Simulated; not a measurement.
AgW:
```
CELL_PARAMETERS angstrom
      2.66015     0.00000     0.00000
      0.00000     2.66015     0.00000
      0.00000     0.00000     4.48203
ATOMIC_POSITIONS crystal
  Ag 0.00000 0.00000 0.00000
  W  0.50000 0.50000 0.50000
```

This is the PBEsol-relaxed structure. Tensor components refer to the Cartesian frame of this cell.

Task: All from PBEsol (plane waves, PAW), unless another level is named. Give the bulk modulus (Birch–Murnaghan fit).

Result: 215 GPa.

Task: Predict the elastic constants (relaxed ions, GPa).

Result: C11 = 451, C12 = 115, C13 = 147, C33 = 283, C44 = 104, C66 = -6.7.

Task: Predict the highest zone-centre frequency.

Result: 192 cm^-1.

Space group P4/mmm (L1₀ or tetragonal B2). The start of the workflow was typed in or built on a structure type; neither database checked (COD, Materials Project) lists it. Whether it is the stable phase at ambient conditions was not checked. The cell was relaxed with PBEsol under the symmetry of its start. At this level the phase is mechanically unstable. The run is not spin-polarised. Its formation energy is positive at this level, so the cell may be metastable or incomplete. As this level gives no gap, shear constants depend on the k-mesh and smearing (Fermi–Dirac, 0.1 eV here). As this level gives no gap, phonon frequencies hold no LO–TO term and depend on the k-mesh and smearing (Fermi–Dirac, 0.1 eV here). On the denser mesh and wider smearing of the elastic run this cell carries a stress of 0.7 GPa. Scalar-relativistic: spin–orbit coupling is off unless named, which matters more the heavier the elements.

Potentials: the earlier of the program's two PAW sets. The files were generated under PBE; for other functionals the program regenerates the frozen cores, and for LDA and PBEsol the local potential too.
